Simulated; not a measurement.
## ZrZnNi₄ under pressure

Method: DFT PBEsol, scalar-relativistic, plane waves, PAW. Run with 420 eV cutoff, 10×10×10 k-mesh, Gaussian smearing of 0.10 eV, no spin polarisation.

Starting point, cell and atoms relaxed:

```yaml
crystal:
  lattice:
    - [0.00000, 3.34214, 3.34214]
    - [3.34214, 0.00000, 3.34214]
    - [3.34214, 3.34214, 0.00000]
  atoms:
    - { symbol: Zr, position: [0.00000, 0.00000, 0.00000] }
    - { symbol: Zn, position: [0.75000, 0.75000, 0.75000] }
    - { symbol: Ni, position: [0.37583, 0.87250, 0.37583] }
    - { symbol: Ni, position: [0.37583, 0.37583, 0.87250] }
    - { symbol: Ni, position: [0.37583, 0.37583, 0.37583] }
    - { symbol: Ni, position: [0.87250, 0.37583, 0.37583] }
```

Cell and atoms are relaxed at each pressure within the symmetry of the start, at zero temperature, so transitions that lower the symmetry aren't seen. The k-mesh given is that at zero pressure and may differ at others. a, b and c are the lengths of the cell vectors above. ΔH is E + PV over the energy at zero pressure.

```tsv
P (GPa)	V (Å³/atom)	V/V0	a (Å)	b (Å)	c (Å)	ΔH (eV/atom)
-1	12.51	1.005	4.735	4.735	4.735	-0.078
0	12.44	1.000	4.726	4.726	4.726	0.000
1	12.38	0.995	4.718	4.718	4.718	0.077
4	12.19	0.980	4.695	4.695	4.695	0.307
12	11.77	0.946	4.639	4.639	4.639	0.905
25	11.22	0.902	4.566	4.566	4.566	1.837
50	10.44	0.839	4.458	4.458	4.458	3.523
90	9.59	0.770	4.333	4.333	4.333	6.016
```

Cost: 8 of the runs behind this (inputs of 6 atoms) took 83 s to 2.7 min of wall time each (median 2.2 min), on one thread of Arm Neoverse N1 or Arm Neoverse V1. For example: PBEsol cell relaxation, 1.8 min. Launch command: `dft run input.yaml --threads 1 --pin off --max-ram 2560MiB --backend cpu --events-out ev --progress --plain --runs-dir out`. The hosts were shared, so the times are rough. The program was a development build.
